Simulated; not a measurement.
**RbMnBr3 single point**

The input, for the program (plane waves, PAW):

```yaml
crystal:
  lattice:
    - [3.819281, 6.615187, 0.0]
    - [-3.819281, 6.615187, 0.0]
    - [0.0, 0.0, 6.536596]
  atoms:
    - { symbol: Mn, position: [0.0, 0.0, 0.0] }
    - { symbol: Mn, position: [0.0, 0.0, 0.5] }
    - { symbol: Br, position: [0.153, 0.153, 0.25] }
    - { symbol: Br, position: [0.847, 0.306, 0.75] }
    - { symbol: Br, position: [0.694, 0.153, 0.25] }
    - { symbol: Br, position: [0.847, 0.847, 0.75] }
    - { symbol: Br, position: [0.153, 0.694, 0.25] }
    - { symbol: Br, position: [0.306, 0.847, 0.75] }
    - { symbol: Rb, position: [0.3333, 0.3334, 0.75] }
    - { symbol: Rb, position: [0.6666, 0.6667, 0.25] }
  symmetry: { tolerance: 0.0003 }
kpoints:
  mp_grid: { grid: [5, 5, 5], shift: [0, 0, 0] }
  band_path:
    path:
      - [0.0, 0.0, 0.0]
      - [0.49999998, -7.0e-08, 0.0]
      - [0.6666666, 0.33333323, 0.0]
      - [0.0, 0.0, 0.0]
      - [0.0, 0.0, 0.5]
      - [0.49999998, -7.0e-08, 0.5]
      - [0.6666666, 0.33333323, 0.5]
      - [0.0, 0.0, 0.5]
      - [0.49999998, -7.0e-08, 0.5]
      - [0.49999998, -7.0e-08, 0.0]
      - [0.6666666, 0.33333323, 0.5]
    npoints: 6
magnetization:
  spin_polarized: false
scf:
  occupations: { method: methfessel_paxton, width: 0.1861 }
  lower_state_search: "off"
  max_iter: 200
hamiltonian:
  pseudopotentials: { kind: paw }
  xc: r2scan
basis:
  ecutwfc: 500
  fft_grid_basis: typed
output:
  forces: true
  stress: true
  eigenvalues: true
  bader: true
  populations: true
  elf: true
  write_potential: true
  volumetric_format: npy
  dos:
    e_range: [-12, 8]
    de: 0.05
    projected: { site_lists: { Br: [Br], Mn: [Mn], Rb: [Rb] } }
checkpoint:
  read: saved_state
```

The run starts from an earlier solution of this cell. 

Excerpt of what it printed:

```
Free energy (F): -31129.9216 eV
Harris-Foulkes:  -31129.9216 eV  (|F-HF|=1.66e-9)
Internal energy: -31129.9187 eV  (E = F + TS)
E sigma→0 (E₀):  -31129.9209 eV
Entropy (-TS):   -0.0030 eV (-0.298 meV/atom)
Fermi energy:    4.2687 eV
--- Per-component energies (eV) ---
  E_band       = -1114.6354
  E_kinetic    = 1795.1878
  E_local      = -10291.0676  (includes V_loc(G=0)·N_el)
  E_nonlocal   = 1259.6495
  E_hartree    = 4066.2071
  E_xc         = -1968.2756
  E_vxc        = -1304.1256  (∫ρ·V_xc dr)
  E_paw        = -21518.3638  (= ΣΔE_a)
  E_vpaw       = -779.3769  (= ΣTr[D̂ρ^β])
  E_aug_tail   =  0.0000  (compensation charges beyond the density's cutoff)
  E_vtau       = 72.6918  (kinetic-family band-sum trace: ∫τ·v_τ [+ j·A + Jᵃ·Aᵃ] dr)
  E_ewald      = -4471.4469
  E_core_change = -1.8091  (= ΣΔE_core)
  E_smearing   = -0.0030  (= −TS)
--- Forces (eV/Å), atoms counted from 1 ---
  atom   1  Mn     0.0000     0.0000     0.0000
  atom   2  Mn     0.0000     0.0000     0.0000
  atom   3  Br     0.0000    -0.4273     0.0000
  atom   4  Br     0.3700    -0.2136     0.0000
  atom   5  Br     0.3700     0.2136     0.0000
  atom   6  Br     0.0000     0.4273     0.0000
  atom   7  Br    -0.3700     0.2136     0.0000
  atom   8  Br    -0.3700    -0.2136     0.0000
  atom   9  Rb     0.0000     0.0000     0.0000
  atom  10  Rb     0.0000     0.0000     0.0000
--- Stress (GPa, compression-positive) ---
       -2.5656       0.0000       0.0000
        0.0000      -2.5656       0.0000
        0.0000       0.0000      -5.7193
  P = ⅓ Tr σ = -3.6168 GPa (-36.168 kbar)
--- Löwdin populations: 10 sites ---
  site symbol       q [e]
     0     Mn     14.3257
     1     Mn     14.3257
     2     Br      7.4117
     3     Br      7.4117
     4     Br      7.4117
     5     Br      7.4117
     6     Br      7.4117
     7     Br      7.4117
     8     Rb      8.2566
     9     Rb      8.2566
  spilling = 0.0041 (of n_electrons = 90.0000)
```

Origin: a known structure type with other elements, at an estimated volume, so it need not be a known compound. Caveats: no spin polarisation, so a magnetic state may lie lower; wide smearing.

The run behind this (10 atoms in its input) took 2.4 min of wall time on one thread (processor not recorded). The program was a development build.
